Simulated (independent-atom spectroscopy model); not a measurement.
X-ray reflectivity of WS₂ / GaN

Calculated: specular X-ray reflectivity by Parratt recursion with Névot-Croce roughness and Henke factors; no beam divergence or background; θ is the grazing angle of incidence, not 2θ. Photon energy 8047.8 eV; layers from the top.

| layer | density (g/cm³) | thickness (nm) | roughness of its top (nm) |
| --- | --- | --- | --- |
| WS₂ | 6.87 | 8.5 | 0.7 |
| GaN | 6.15 | substrate | 0.13 |

(θ (°), log₁₀ R): (0.100, -0.02), (0.150, -0.03), (0.200, -0.04), (0.250, -0.06), (0.300, -0.10), (0.350, -0.54), (0.400, -1.00), (0.450, -1.32), (0.500, -1.61), (0.550, -1.89), (0.600, -2.16), (0.650, -2.39), (0.700, -2.57), (0.750, -2.71), (0.800, -2.82), (0.850, -2.93), (0.900, -3.05), (0.950, -3.20), (1.000, -3.37), (1.050, -3.56), (1.100, -3.74), (1.150, -3.91), (1.200, -4.02), (1.250, -4.09), (1.300, -4.15), (1.350, -4.21), (1.400, -4.31), (1.450, -4.44), (1.500, -4.61), (1.550, -4.83), (1.600, -5.06), (1.650, -5.27), (1.700, -5.37), (1.750, -5.38), (1.800, -5.36), (1.850, -5.37), (1.900, -5.44), (1.950, -5.56), (2.000, -5.75), (2.050, -6.04), (2.100, -6.44), (2.150, -6.97), (2.200, -7.09), (2.250, -6.75), (2.300, -6.54), (2.350, -6.45), (2.400, -6.46), (2.450, -6.55), (2.500, -6.72), (2.550, -6.98), (2.600, -7.36), (2.650, -7.84), (2.700, -7.89), (2.750, -7.57), (2.800, -7.36), (2.850, -7.26), (2.900, -7.24), (2.950, -7.28), (3.000, -7.37), (3.050, -7.49)

The reflectivity stays below one half from 0.35° on. Away from its ends the grid shows 2 minima deeper than 0.02 in log₁₀ R, and log₁₀ R is -7.5 at 3.05°.
